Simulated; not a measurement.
According to PBEsol (plane waves, PAW), SiO2 in the tetragonal phase (P4_32_12; Si on 4a, O on 8b) relaxes to a = 5.028 Å, c = 7.011 Å. Si has 4 nearest neighbours from 1.62 Å (tetrahedral); O has 2 nearest neighbours from 1.62 Å (bent). Against the elements it lies at -2.81 eV/atom, with no fitted shifts.

It is gapped at this level: 5.57 eV (direct). The valence maximum lies at Γ and the conduction minimum at Γ. HSE06 on the same cell gives 7.40 eV. The electron mass is 0.54 mₑ (isotropic). The hole mass is 1.6, 1.9, 1.9 mₑ (principal values).

An equation-of-state fit gives a bulk modulus of 13.2 GPa. The relaxed-ion elastic constants in GPa are C11 = 52.2, C12 = 3.1, C13 = -8.1, C33 = 43.8, C44 = 70.3, C66 = 26.0. The elastic constants imply a Debye temperature near 543 K. Perturbation theory gives ε∞ = 2.28 (xx = yy), 2.27 (zz). Born charges are Si +3.34, O -1.67 e.

The first step of the workflow began from a Materials Project structure, measured or hypothetical; the Crystallography Open Database files this formula in space group No. 96, but the cells were not matched. It is not the phase usual at ambient conditions (space group No. 92, 152, 154). Symmetry was held in the PBEsol relaxation; whether a distortion lowers the energy is not shown. The references are the lowest solids computed at this level, not always the standard phases (solids in place of the gases).

Potentials: the earlier of the program's two PAW sets. The files were generated under PBE; for other functionals the program regenerates the frozen cores, and for LDA and PBEsol the local potential too.
